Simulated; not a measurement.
The relaxed structure here is a generated cell of GaSb: the first start was made by placing the elements on the sites of a structure type, and the end was not matched to a known phase here, so it may be hypothetical. Known forms of GaSb include space group No. 216.

A relaxed structure of GaSb. Calculation: PBE (plane waves to 420 eV, PAW, scalar-relativistic).

```xyz
8
Lattice="2.6048 1.5039 8.4738 -2.6048 1.5039 8.4738 0.0000 -3.0078 8.4738" Properties=species:S:1:pos:R:3 pbc="T T T"
Sb     0.0000     0.0000     4.2205
Sb     0.0000     0.0000    18.1666
Sb     0.0000     0.0000    21.2009
Sb     0.0000     0.0000     7.2548
Ga     0.0000     0.0000     1.3050
Ga     0.0000     0.0000    14.6810
Ga     0.0000     0.0000    10.7404
Ga     0.0000     0.0000    24.1164
```

Problem. Find the space group and the Wyckoff positions (tolerance 0.01 Å).

Solution. Space group R-3m, hexagonal axes (No. 166); a = 5.2096 Å, b = 5.2096 Å, c = 25.4214 Å, α = 90.00°, β = 90.00°, γ = 120.00°

```tsv
atom	site	symmetry	x	y	z
Sb	6c	3m	0.0000	0.0000	0.1660
Sb	6c	3m	0.0000	0.0000	0.2854
Ga	6c	3m	0.0000	0.0000	0.0513
Ga	6c	3m	0.0000	0.0000	0.4225
```

Problem. Give the shortest distances between elements (the closest pairs, up to four, under 3.6 Å).

Solution. Ga–Ga 2.61 Å; Ga–Sb 2.92 Å; Sb–Sb 3.01 Å.

| Property | Value |
|---|---|
| Volume per atom | 24.90 Å³ |
| Density | 6.39 g/cm³ |
| Band gap | zero (metallic) |
| Density of states at the Fermi level | about 0.43 states/eV/atom (0.05 eV Fermi–Dirac broadening, 11×11×11 k-mesh) |

No spin polarisation in the result.

The run could not lose the symmetry of its start: the end is stationary, and may be a saddle point rather than a minimum.

It was reached from a disturbed copy of a Fd-3m (No. 227) cell (AFLOW prototype AB_cF16_227_a_b (B32, as in NaTl)), against which it lies -0.05 eV/atom.
